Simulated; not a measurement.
CeN (rock salt, Fm-3m) at seven volumes, plane-wave PAW PBEsol, scaled uniformly. One row is withheld.

```csv
V (Å³/atom),P (GPa)
14.127,?
14.593,11.91
15.059,5.47
15.525,-0.01
15.990,-4.67
16.456,-8.63
16.922,-11.99
```

Q: Fit the shown pressures and predict the withheld one.

A: P = (3/2)B₀(x^(7/2) − x^(5/2))[1 + (3/4)(B′ − 4)(x − 1)] with x = (V₀/V)^(2/3). Least squares on the six rows gives V₀ = 15.524 Å³/atom, B₀ = 168 GPa, B′ = 4.41. At V = 14.127, x = 1.0649 and P = 19.52 GPa. The run itself gave 19.46 GPa.

The workflow started from an entry of the Crystallography Open Database (COD). Its standing as an ambient phase is unchecked. Symmetry was held in the PBEsol relaxation; its stability against distortions is not shown here. The workflow began spin-polarised and lost its moments. The cell computed holds one magnetic atom, so no antiferromagnetic order was within reach. The 4f shell is in the valence. No Hubbard U is applied. Scalar-relativistic: spin–orbit coupling is off unless named, which matters more the heavier the elements.

Potentials: the later of the program's two PAW sets.
